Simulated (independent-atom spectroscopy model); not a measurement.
**X-ray reflectivity of ZnO / Cu / W / MoSe₂ / Si**

Model calculation of the specular X-ray reflectivity by Parratt recursion with Névot-Croce roughness and Henke factors; no beam divergence or background; θ is the grazing angle of incidence, not 2θ. Photon energy 8047.8 eV; layers from the top.

```csv
layer,density (g/cm³),thickness (nm),roughness of its top (nm)
ZnO,5.04,8.95,0.48
Cu,8.62,38.2,0.14
W,19.23,10.2,0.67
MoSe₂,6,11.9,0.51
Si,2.33,substrate,0.59
```

(θ (°), log₁₀ R): (0.060, 0.00), (0.070, 0.00), (0.080, 0.00), (0.090, -0.01), (0.100, -0.01), (0.110, -0.01), (0.120, -0.01), (0.130, -0.01), (0.140, -0.01), (0.150, -0.01), (0.160, -0.01), (0.170, -0.01), (0.180, -0.01), (0.190, -0.01), (0.200, -0.01), (0.210, -0.02), (0.220, -0.02), (0.230, -0.02), (0.240, -0.02), (0.250, -0.02), (0.260, -0.02), (0.270, -0.03), (0.280, -0.03), (0.290, -0.03), (0.300, -0.03), (0.310, -0.04), (0.320, -0.05), (0.330, -0.05), (0.340, -0.06), (0.350, -0.08), (0.360, -0.10), (0.370, -0.13), (0.380, -0.20), (0.390, -0.35), (0.400, -0.91), (0.410, -1.10), (0.420, -0.55), (0.430, -0.47), (0.440, -0.56), (0.450, -0.77), (0.460, -0.61), (0.470, -0.40), (0.480, -0.35), (0.490, -0.42), (0.500, -0.62), (0.510, -0.77), (0.520, -0.56), (0.530, -0.43), (0.540, -0.41), (0.550, -0.51)

The reflectivity stays below one half from 0.39° on. Away from its ends the grid shows 3 minima deeper than 0.02 in log₁₀ R, and log₁₀ R is -0.5 at 0.55°.
